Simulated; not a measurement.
**Question.** Each is relaxed and computed with plane-wave PAW r²SCAN. Which is the only one with a gap?
(A) YSi2Ni2, I4/mmm (Si on 4e, Ni on 4d, Y on 2a)
(B) SiNi3Mo2, P6_3/mmc (Si on 2a, Ni on 6h, Mo on 4f)
(C) Y2MoO6, C2/c (Pearson symbol mS72)
(D) YAl2Ge2, P-3m1 (Y on 1a, Al on 2d, Ge on 2d)

**Answer.** C, Y2MoO6, C2/c (Pearson symbol mS72). Y2MoO6: gap 2.39 eV; YAl2Ge2: metal; SiNi3Mo2: metal; YSi2Ni2: metal. Spin orders computed, not proven ground states: SiNi3Mo2, P6_3/mmc (Si on 2a, Ni on 6h, Mo on 4f) ferromagnetic. Standing as an ambient phase not checked: Y2MoO6, C2/c (Pearson symbol mS72); YAl2Ge2, P-3m1 (Y on 1a, Al on 2d, Ge on 2d); SiNi3Mo2, P6_3/mmc (Si on 2a, Ni on 6h, Mo on 4f); YSi2Ni2, I4/mmm (Si on 4e, Ni on 4d, Y on 2a). Began spin-polarised and lost the moments: YSi2Ni2, I4/mmm (Si on 4e, Ni on 4d, Y on 2a). All cells were relaxed under the symmetry of their starts (and spin orders); stability against distortions was not tested throughout. Rows with no word on spin ran without spin polarisation. Scalar-relativistic: spin–orbit coupling is off unless named, which matters more the heavier the elements.

Potentials: the later of the program's two PAW sets.
